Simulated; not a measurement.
**Computed properties of Co**

Co:
```yaml
crystal:
  lattice:
    - [0.00000, 1.75590, 1.75590]
    - [1.75590, 0.00000, 1.75590]
    - [1.75590, 1.75590, 0.00000]
  atoms:
    - { symbol: Co, position: [0.00000, 0.00000, 0.00000] }
```
The run is spin-polarised; directions of the spins, atom by atom: ↑.

Space group Fm-3m (No. 225), fcc (Cu type); conventional cell a = 3.5118 Å, b = 3.5118 Å, c = 3.5118 Å, α = 90.00°, β = 90.00°, γ = 90.00°.

Method: r²SCAN (plane waves, PAW). The cell and atoms are relaxed at this level. Other levels are named where they apply.

**Cell and energy**

```
Property             Result
---------------  ----------
Volume per atom    10.83 Å³
Density          9.04 g/cm³
```

**Electronic structure**

```
Property                                                                    Result
------------------------------------  --------------------------------------------
Electronic character                                             metallic (no gap)
Density of states at the Fermi level  0.62 states/eV per atom (mean over ±0.08 eV)
```

**Magnetism**

```
Item                      Result
--------------  ----------------
Magnetic order     ferromagnetic
Net moment      1.84 μB per atom
```

This is a known high-temperature phase of the composition, computed here at zero pressure and temperature. The cell was relaxed with r²SCAN under the symmetry of its start; its stability against distortions is not shown here. Magnetic state: ferromagnetic, chosen from 3 collinear starts compared on coarse meshes (ties went to the first, and starts can fall back to one state), not a proven ground state. Other orbital occupations within this spin state were not tried. For itinerant 3d metals, meta-GGAs of the SCAN family and hybrids are commonly reported to give too large moments.

Potentials: the earlier of the program's two PAW sets.
